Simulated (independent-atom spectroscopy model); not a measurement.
## X-ray reflectivity of Rh / La / HfN / SrTiO₃

Simulated: specular X-ray reflectivity by Parratt recursion with Névot-Croce roughness and Henke factors; no beam divergence or background; θ is the grazing angle of incidence, not 2θ. Photon energy 8047.8 eV; layers from the top.

| layer | density (g/cm³) | thickness (nm) | roughness of its top (nm) |
| --- | --- | --- | --- |
| Rh | 10.97 | 1.78 | 0.59 |
| La | 5.92 | 1.95 | 0.59 |
| HfN | 12.39 | 4.94 | 0.51 |
| SrTiO₃ | 5.12 | substrate | 0.95 |

```csv
θ (°),log₁₀ R
0.1,-0.02
0.15,-0.03
0.2,-0.05
0.25,-0.07
0.3,-0.10
0.35,-0.20
0.4,-0.36
0.45,-0.61
0.5,-1.00
0.55,-1.62
0.6,-3.01
0.65,-2.62
0.7,-2.05
0.75,-1.89
0.8,-1.88
0.85,-1.95
0.9,-2.07
0.95,-2.22
1,-2.37
1.05,-2.48
1.1,-2.55
1.15,-2.59
1.2,-2.64
1.25,-2.70
1.3,-2.79
1.35,-2.91
1.4,-3.06
1.45,-3.24
1.5,-3.44
1.55,-3.66
1.6,-3.90
1.65,-4.14
1.7,-4.37
1.75,-4.60
1.8,-4.83
1.85,-5.09
1.9,-5.34
1.95,-5.52
2,-5.55
2.05,-5.47
2.1,-5.39
2.15,-5.34
2.2,-5.32
2.25,-5.35
2.3,-5.40
2.35,-5.48
2.4,-5.58
2.45,-5.71
2.5,-5.86
2.55,-6.03
2.6,-6.23
2.65,-6.47
2.7,-6.75
2.75,-7.11
2.8,-7.61
2.85,-8.31
2.9,-8.26
2.95,-7.77
3,-7.50
3.05,-7.34
```

The reflectivity stays below one half from 0.4° on. Away from its ends the grid shows 3 minima deeper than 0.02 in log₁₀ R, and log₁₀ R is -7.3 at 3.05°.
